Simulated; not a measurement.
Starting cell, hypothetical Ag (diamond):

```yaml
crystal:
  lattice:
    - [0.00000, 6.21783, 6.21783]
    - [3.10891, 3.10891, 6.21783]
    - [3.10891, 3.10891, 0.00000]
  atoms:
    - { symbol: Ag, position: [0.00000, 0.75000, 0.75000] }
    - { symbol: Ag, position: [0.50000, 0.75000, 0.75000] }
    - { symbol: Ag, position: [0.00000, 0.50000, 0.50000] }
    - { symbol: Ag, position: [0.50000, 0.50000, 0.50000] }
```

A phonon eigenvector at X = (0.5, 0.5, 0.0) is frozen into this cell: atom i moves by Q times the vector below, so Q is the largest atomic displacement, in Å. The cell is held. It is one choice among 2 degenerate patterns. (q is in reciprocal vectors of the primitive cell; the cell shown is doubled to hold the pattern.)

| atom | x | y | z |
|---|---|---|---|
| Ag1 | 0.581 | 0.814 | 0.000 |
| Ag2 | -0.581 | -0.814 | 0.000 |
| Ag3 | 0.814 | 0.581 | 0.000 |
| Ag4 | -0.814 | -0.581 | 0.000 |

These are PBE (plane waves to 420 eV, PAW, scalar-relativistic) values and carry that method's errors. k mesh 13×13×13 (Γ-centred), Fermi-Dirac smearing 0.05 eV. E stands for the smeared free energy. With partly filled bands, energies and forces of such displacements shift with the k mesh and the smearing. Ag was placed on the diamond prototype; in this space group it isn't among the measured cells at hand, so it is a hypothetical phase, unless it forms under other conditions; the measured ambient cells at hand have space group No. 225. Ag was relaxed with its symmetry unable to fall. The zero of ΔE is the undisplaced structure. The last digit holds for this mesh only.

```csv
Q (Å),ΔE (meV/cell)
-0.660,withheld
-0.550,-234.7
-0.440,-194.7
-0.330,-134.7
-0.220,-69.7
-0.110,-19.1
0.000,0.0
0.110,-19.1
0.220,-69.7
0.330,-134.7
0.440,-194.7
0.550,-234.7
0.660,withheld
```

Fit an even polynomial form (powers 2, 4, 6) to the given rows and predict ΔE at Q = -0.660.

Least squares on the 11 given rows: ΔE = (-1612)·Q² + (3791)·Q⁴ + (-3400)·Q⁶, in meV/cell with Q in Å; root-mean-square residual 0.17 meV/cell. At -0.660 the fit gives -263.9 meV/cell; the calculation gives -249.8 meV/cell, so the extrapolation is off by -14.1 (-5.6 %). The quadratic term alone would give -702.2 meV/cell: it is negative, as the undisplaced cell is unstable along this move.

(For displaced atoms, the force is minus the slope of the energy, and its curvature is a force constant, which sets phonon frequencies.)
